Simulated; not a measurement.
Gd:
```
Gd
1.0
    3.62807     0.00000     0.00000
   -1.81404     3.14200     0.00000
    0.00000     0.00000     5.88484
Gd
2
Direct
  0.33333   0.66667   0.75000
  0.66667   0.33333   0.25000
```
Starting moments (μB, in the order of the atoms Gd Gd): 7.9 7.9.

Relaxed with r²SCAN+D4. Special points in fractions of this cell's reciprocal vectors: Γ (0.000, 0.000, 0.000); M (0.500, 0.000, 0.000); K (0.333, 0.333, 0.000); A (0.000, 0.000, 0.500); L (0.500, 0.000, 0.500); H (0.333, 0.333, 0.500).

### Question
List the band energies nearest the Fermi level at these points for r²SCAN+D4 in a plane-wave PAW code.

### Answer
In eV from the Fermi level; about four levels below and three above (degenerate sets whole), none deeper than 8.9 eV; points with the same levels are listed once.

```csv
k,below,above
Γ ↑,-5.67 -5.67 -5.60 -3.02,0.43 1.15 1.16 1.16
M ↑,-2.77 -2.11 -1.61 -0.47,0.60 0.99 1.57
K ↑,-1.70 -1.70 -1.36 -0.54,0.30 0.30 2.11
A ↑,-5.67 -5.67 -4.15 -4.15,0.00 0.00 1.10 1.10 1.10 1.10
L ↑,-2.52 -2.52 -1.02 -1.02,1.15 1.15 2.45 2.45
H ↑,-0.69 -0.69 -0.59 -0.59,2.38 2.38 4.36 4.36
Γ ↓,-4.10 -1.11,1.17 1.20 1.28
M ↓,-1.04 -0.72 -0.60,1.16 1.26 1.34
K ↓,-0.77 -0.20,0.86 0.86 1.23 1.23
A ↓,-2.57 -2.57,1.04 1.04 1.31 1.31
L ↓,-1.39 -1.39,0.81 0.81 1.27 1.27
H ↓,-0.31 -0.31,0.25 0.25 1.33 1.33
```

Space group P6_3/mmc (hcp (Mg type)). Symmetry was held in the r²SCAN+D4 relaxation. The final state is ferromagnetic, chosen from 4 collinear starts compared on coarse meshes (ties went to the first, and starts can fall back to one state), not a proven ground state. Textbook magnetic order: ferromagnetic. The 4f shell is in the valence, and the state reached may lie above the lowest one. Other orbital occupations within this spin state were not tried. No Hubbard U is applied. The pairwise dispersion correction was not fitted to metals. Spin–orbit coupling is left out wherever it is not named.

Potentials: the later of the program's two PAW sets.
